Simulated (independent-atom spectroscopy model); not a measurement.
**Ce₂Fe₁₇C₃: calculated X-ray and electron spectroscopy data**

Density 7.656 g/cm³ (from a DFT-relaxed cell); formula mass 1270 g/mol; mass fractions Ce 22.1 %, Fe 75.0 %, C 2.8 %.

**Photon attenuation.** Calculated by the mixture rule from the Elam, Ravel and Sieber tables (narrow beam).

```
hν (keV)  μ/ρ (cm²/g)  half-value layer (mm)  photo (%)  coherent (%)  incoherent (%)
    2.43         1096               0.000826       99.6           0.4             0.0
    7.59        355.4                0.00255       99.4           0.6             0.0
   17.48        38.57                 0.0235       97.5           2.2             0.3
      20        26.61                 0.0340       96.9           2.7             0.4
      40        3.882                  0.233       90.1           6.6             3.3
      50        4.840                  0.187       93.6           3.7             2.7
   122.1       0.5229                   1.73       69.4           7.4            23.2
     148       0.3525                   2.57       59.1           7.7            33.1
     150       0.3436                   2.64       58.4           7.8            33.9
   661.7      0.07514                   12.0        4.9           2.1            93.0
```

**X-ray optical constants.** Computed refractive index n = 1 − δ + iβ (Henke tables, independent atoms, no near-edge structure). The attenuation length counts photoabsorption alone, and no critical angle is given where β exceeds 0.3 δ.

```
hν (eV)          δ          β  attenuation length (μm)  critical angle (°)
    692  7.871e-04  2.854e-04                    0.500                   –
    801  1.204e-03  1.024e-03                    0.120                   –
 1253.6  8.371e-04  3.408e-04                    0.231                   –
 2293.2  2.707e-04  4.213e-05                     1.02                1.33
   4170  7.984e-05  4.806e-06                     4.92               0.724
 5414.7  4.585e-05  1.830e-06                     9.96               0.549
 9251.7  1.673e-05  1.760e-06                     6.06               0.331
22162.9  2.966e-06  6.552e-08                     67.9               0.140
```

The total electron density is 2.10 per Å³.

**Electron-excited X-ray lines.** Calculated thin-foil intensities (RBEB ionisation, xraylib yields and rates) for an ideal detector. Only a fixed set of main lines is modelled (Kα, Kβ; from Sc Lℓ, Lη, Lα, Lβ1-4,6,15, Lγ1-3; from Gd Mα and Mβ, which are rough), and Siegbahn partners within 80 eV are merged at their weighted mean. Lines under 0.5 % are left out.

Conditions: 80 keV beam, spectrum up to 20 keV.

```
energy (keV)  assignment  relative intensity
       0.277     C Kα1,2                 8.3
       0.615       Fe Lℓ                 9.3
       0.628       Fe Lη                 2.5
       0.705    Fe Lα1,2                87.4
       0.718      Fe Lβ1                24.9
       0.792    Fe Lβ3,4                 4.9
       4.838    Ce Lα1,2                11.2
       5.263      Ce Lβ1                 4.9
       5.276      Ce Lβ4                0.74
       5.363      Ce Lβ3                 1.1
       5.613   Ce Lβ2,15                 1.8
       6.054      Ce Lγ1                0.81
       6.400    Fe Kα1,2               100.0
       7.058    Fe Kβ1,3                13.4
```
